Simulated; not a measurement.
Interlayer sliding in a free bilayer taken from bulk WS₂ (2H-MoS2 type, space group P6_3/mmc): the upper half of the atoms below is shifted in the plane.

```yaml
crystal:
  lattice:
    - [3.15408, 0.00000, 0.00000]
    - [1.57704, 2.73152, 0.00000]
    - [0.00000, 0.00000, 24.21812]
  atoms:
    - { symbol: S, position: [0.33333, 0.33333, 0.30923] }
    - { symbol: W, position: [0.66667, 0.66667, 0.37436] }
    - { symbol: S, position: [0.33333, 0.33333, 0.43942] }
    - { symbol: S, position: [0.66667, 0.66667, 0.56058] }
    - { symbol: W, position: [0.33333, 0.33333, 0.62564] }
    - { symbol: S, position: [0.66667, 0.66667, 0.69077] }
```

In-plane vectors a = (3.154, 0.000) Å, b = (1.577, 2.732) Å, area 8.62 Å². The shift is s times the vector a (length 3.154 Å), so s = 1 restores the start. Atoms relax along the normal only. γ = [E(shift) − E(0)] / area.

All values below come from PBE-D3(BJ) (plane waves to 420 eV, PAW, scalar-relativistic). k mesh 12×12×1 (Γ-centred), Fermi-Dirac smearing 0.05 eV. E is the zero-smearing estimate. Spin-orbit coupling is left out, though W is heavy. WS2 is run without spin polarisation. WS2 was relaxed with its symmetry unable to fall. γ is measured from zero shift.

```csv
s,γ (mJ/m²)
0.000,0
0.083,11
0.167,withheld
0.250,71
0.333,96
0.417,111
0.500,116
0.583,111
0.667,96
0.750,71
0.833,withheld
0.917,11
```

Fit a Fourier form (three harmonics of 1 − cos and sin) to the given rows and predict γ at s = 0.833.

Least squares on the 10 given rows: γ = (57.6)·[1 − cos(2πs)] + (6.5)·[1 − cos(4πs)], in mJ/m²; root-mean-square residual 0.3 mJ/m². At 0.833 the fit gives 39 mJ/m²; the calculation gives 40 mJ/m², so the interpolation is off by -1 (-2.5 %). 

(The slope of γ gives the shear force per area between the displaced halves; near zero shift its curvature is an elastic stiffness.)
